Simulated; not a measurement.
## A run on Ta₄C₃ that went wrong

The input below was meant for crystalline Ta₄C₃, with PBE, plane waves and PAW.

```yaml
crystal:
  lattice:
    - [1.5605887272, 0.9010063218, 10.227451145]
    - [-1.5605887272, 0.9010063218, 10.227451145]
    - [0.0, -1.8020126435, 10.227451145]
  atoms:
    - { symbol: Ta, position: [0.3882701224, 0.3074339537, 0.4182349567] }
    - { symbol: Ta, position: [0.6861051735, 0.5686080295, 0.6125204711] }
    - { symbol: Ta, position: [0.1819881976, 0.1690084603, 0.2735911917] }
    - { symbol: Ta, position: [0.8117588452, 0.766404293, 0.8021500493] }
    - { symbol: C, position: [0.5499459018, 0.4925977985, 0.4433360221] }
    - { symbol: C, position: [1.0015332579, 0.9847610265, 1.0130987176] }
    - { symbol: C, position: [0.09607509, 0.056780006, 0.1107997609] }
basis:
  ecutwfc: 420
kpoints:
  mp_grid: { grid: [6, 6, 6] }
hamiltonian:
  xc: pbe
scf:
  occupations: { method: gaussian, width: 0.1 }
output:
  forces: true
  stress: true
  eigenvalues: true
relax:
  adjacent_minimum: "off"
  f_tol: 0.005
  max_steps: 2
  cell: { stress_tol: 0.05 }
```

Command:

```bash
dft run input.yaml --threads 2 --pin off --max-ram 5120MiB --backend cpu --events-out ev --progress --plain --runs-dir out
```

From the log (HF is the Harris–Foulkes energy, dr2 the density residual in eV):

```text
Crystal: 7 atoms, lattice volume = 86.285 Å³
Basis set: ecut = 420 eV, 1655 PW (Γ), FFT grids on a1−a3, a2−a3, a3, exchange–correlation on 48×48×144 points (8 copies of the dense FFT grid, shifted against one another)
Bands: 39, of which v1, the nominal top of the filled ones, is band 32 counted from 1 (31 counted from 0)
Symmetry: 1 space group operations
Space group: P1 (ITA 1), of the structure as read, at distance tolerance 4.4e-5 Å
k-points: 112 of 216 (time reversal used)
Initial density: superposition of atomic densities, corrected by the library's trained network
SCF iter   1: HF=-40484.362215 eV  Δρ=9.82e-3  dr2=5.92e-1
SCF iter   2: HF=-40484.329132 eV  Δρ=4.74e-3  dr2=1.28e-1
SCF iter   3: HF=-40484.319970 eV  Δρ=1.63e-3  dr2=1.08e-2
SCF iter   4: HF=-40484.318702 eV  Δρ=4.94e-4  dr2=6.00e-4
   ...
SCF 1 converged in 8 iterations: F = -40484.318620 eV  dr2 = 3.97e-8
relax step   1: F+E_penalty+E_count = -40484.31862021 eV  Δ(F+E_penalty+E_count) = +0.000e0 eV  max|allowed force component| = 4.385e0 eV/Å  Δτ_max = 0.0000 Å  P = +8.812 GPa  Ω = 86.285 Å³  (8 SCF iters, dr2 threshold 1.00e-7 eV, accepted)
Crystal: 7 atoms, lattice volume = 86.728 Å³
Basis set: ecut = 420 eV, 1681 PW (Γ), FFT grids on a1−a3, a2−a3, a3, exchange–correlation on 48×48×144 points (8 copies of the dense FFT grid, shifted against one another)
Initial density: handed on by an earlier stage of this run
SCF iter   9: HF=-40485.687167 eV  Δρ=1.30e-6  dr2=2.27e-9
SCF iter  10: HF=-40485.687167 eV  Δρ=2.88e-7  dr2=3.97e-10
SCF iter  11: F=-40485.687167 eV  HF=-40485.687167 eV  Δρ=1.11e-7  dr2=2.06e-11
SCF 2 converged in 11 iterations: F = -40485.687167 eV  dr2 = 2.06e-11
relax step   2: F+E_penalty+E_count = -40485.68716710 eV  Δ(F+E_penalty+E_count) = -1.369e0 eV  max|allowed force component| = 1.237e0 eV/Å  Δτ_max = 0.1920 Å  P = +0.655 GPa  Ω = 86.728 Å³  energy of the carried Pulay correction = -6.671e-4 eV  (11 SCF iters, accepted)
Step failed. What follows is not a result of the run: it is the report of the last solve that finished, which converged after 11 SCF iterations.
Free energy (F): -40485.687167 eV
E sigma→0 (E₀):  -40485.684121 eV
Entropy (-TS):   -0.006091 eV (-0.870 meV/atom)
Fermi energy:    19.026784 eV
--- Forces (eV/Å), atoms counted from 1 ---
  atom   1  Ta    -0.14932751     0.44614079     0.56902501
  atom   2  Ta    -0.26310726    -0.10147626     0.58593467
  atom   3  Ta     0.24693257     0.12306825    -0.63727989
  atom   4  Ta     0.06092187     0.66387116     0.05485123
  atom   5  C     -0.27187116    -1.05793737     0.96687094
  atom   6  C      0.36228984    -0.15659444    -1.23677370
  atom   7  C      0.01416160     0.08292776    -0.30262911
--- Stress (GPa, compression-positive) ---
       -2.096445       0.895837      -0.361295
        0.895837       3.593002      -2.269567
       -0.361295      -2.269567      -0.254801
  P = ⅓ Tr σ = 0.4139 GPa (4.139 kbar)
```

Question: What is the cause?
A. Spin-orbit coupling without non-collinear spin
B. A key that the program doesn't know
C. A relaxation cut at too few steps
D. Too few SCF iterations allowed
E. Two atoms' positions swapped

Answer: C. Forces or stress still stood over their tolerances at the last step allowed. The cure is more steps.

Fix:

```diff
 relax:
-  max_steps: 2
+  max_steps: 100
```

With the mended input the run converges and gives no gap, a pressure of 0.01 GPa.

Time of the mended run: 4 min on 2 threads of Intel(R) Xeon(R) Processor @ 2.50GHz (Skylake/Cascade Lake), on a shared host, peak memory 0.59 GiB.